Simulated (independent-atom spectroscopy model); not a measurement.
X-ray reflectivity of Nb₂O₅ / TiO₂ / MgO

Simulated: specular X-ray reflectivity by Parratt recursion with Névot-Croce roughness and Henke factors; no beam divergence or background; θ is the grazing angle of incidence, not 2θ. Photon energy 8047.8 eV; layers from the top.

```tsv
layer	density (g/cm³)	thickness (nm)	roughness of its top (nm)
Nb₂O₅	4.39	4.73	0.3
TiO₂	3.73	2.36	0.79
MgO	3.58	substrate	0.19
```

```
θ (°)  log₁₀ R
  0.1    -0.01
 0.15    -0.02
  0.2    -0.03
 0.25    -0.06
  0.3    -0.72
 0.35    -1.15
  0.4    -1.43
 0.45    -1.66
  0.5    -1.87
 0.55    -2.07
  0.6    -2.26
 0.65    -2.46
  0.7    -2.65
 0.75    -2.83
  0.8    -3.00
 0.85    -3.15
  0.9    -3.27
 0.95    -3.36
    1    -3.44
 1.05    -3.50
  1.1    -3.57
 1.15    -3.64
  1.2    -3.72
 1.25    -3.80
  1.3    -3.89
 1.35    -3.98
  1.4    -4.06
 1.45    -4.14
  1.5    -4.21
 1.55    -4.27
  1.6    -4.33
 1.65    -4.39
  1.7    -4.45
 1.75    -4.52
  1.8    -4.59
 1.85    -4.67
  1.9    -4.75
 1.95    -4.83
    2    -4.90
 2.05    -4.96
```

The reflectivity stays below one half from 0.3° on. Away from its ends the grid shows no minima deeper than 0.02 in log₁₀ R, and log₁₀ R is -5.0 at 2.05°.
